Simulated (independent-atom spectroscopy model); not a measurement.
## X-ray reflectivity of Be / In / InP

Calculated: specular X-ray reflectivity by Parratt recursion with Névot-Croce roughness and Henke factors; no beam divergence or background; θ is the grazing angle of incidence, not 2θ. Photon energy 17479.3 eV; layers from the top.

```
layer  density (g/cm³)  thickness (nm)  roughness of its top (nm)
   Be             1.71            49.8                       0.78
   In             6.31            2.39                       0.28
  InP             4.81       substrate                       0.22
```

```
θ (°)  log₁₀ R
 0.06     0.00
 0.07     0.00
 0.08     0.00
 0.09    -0.03
  0.1    -0.01
 0.11    -0.04
 0.12    -0.03
 0.13    -0.07
 0.14    -0.47
 0.15    -0.70
 0.16    -1.13
 0.17    -1.50
 0.18    -1.28
 0.19    -1.40
  0.2    -1.88
 0.21    -1.86
 0.22    -1.66
 0.23    -1.85
 0.24    -2.29
 0.25    -2.10
 0.26    -1.96
 0.27    -2.19
 0.28    -2.54
 0.29    -2.30
  0.3    -2.21
 0.31    -2.47
 0.32    -2.73
 0.33    -2.49
 0.34    -2.44
 0.35    -2.70
 0.36    -2.89
 0.37    -2.68
 0.38    -2.65
 0.39    -2.90
  0.4    -3.05
 0.41    -2.86
 0.42    -2.85
 0.43    -3.09
 0.44    -3.21
 0.45    -3.04
 0.46    -3.04
 0.47    -3.27
 0.48    -3.37
 0.49    -3.21
  0.5    -3.23
 0.51    -3.45
 0.52    -3.54
 0.53    -3.40
 0.54    -3.42
 0.55    -3.63
 0.56    -3.71
 0.57    -3.58
 0.58    -3.61
 0.59    -3.82
  0.6    -3.90
 0.61    -3.78
 0.62    -3.81
 0.63    -4.01
 0.64    -4.09
 0.65    -3.98
```

The reflectivity stays below one half from 0.14° on. Away from its ends the grid shows 13 minima deeper than 0.02 in log₁₀ R, and log₁₀ R is -4.0 at 0.65°. Above the critical angle this step would barely resolve the fastest fringes.
